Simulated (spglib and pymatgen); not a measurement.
**NaHO in P2₁/m**

```cif
data_H2Na2O2
_chemical_formula_sum 'Na2 H2 O2'
_space_group_name_H-M_alt 'P21/m'
_space_group_IT_number 11
_space_group_name_Hall '-P 2yb'
_cell_length_a 3.37789
_cell_length_b 3.37206
_cell_length_c 5.60695
_cell_angle_alpha 90.000
_cell_angle_beta 106.103
_cell_angle_gamma 90.000
loop_
_atom_site_label
_atom_site_type_symbol
_atom_site_symmetry_multiplicity
_atom_site_Wyckoff_symbol
_atom_site_fract_x
_atom_site_fract_y
_atom_site_fract_z
_atom_site_occupancy
Na1 Na 2 e 0.33297 0.75000 0.18163 1
H1 H 2 e 0.04053 0.75000 0.58094 1
O1 O 2 e 0.85377 0.25000 0.24053 1
```

How many optical modes are there at Γ, of which symmetry, and which show in IR and Raman spectra?

Point group 2/m, 6 atoms in the primitive cell, 18 modes. Γ = 6Ag + 3Bg + 3Au + 6Bu. Acoustic: Au + 2Bu. IR active: 2Au + 4Bu. Raman active: 6Ag + 3Bg. Silent: none. (Labels as in phonopy's character tables, standard setting.)

The structure is the DFT-relaxed one (GGA, GGA+U or r2SCAN) of Materials Project entry mp-23940. Worked out with spglib and pymatgen to 0.01 Å.
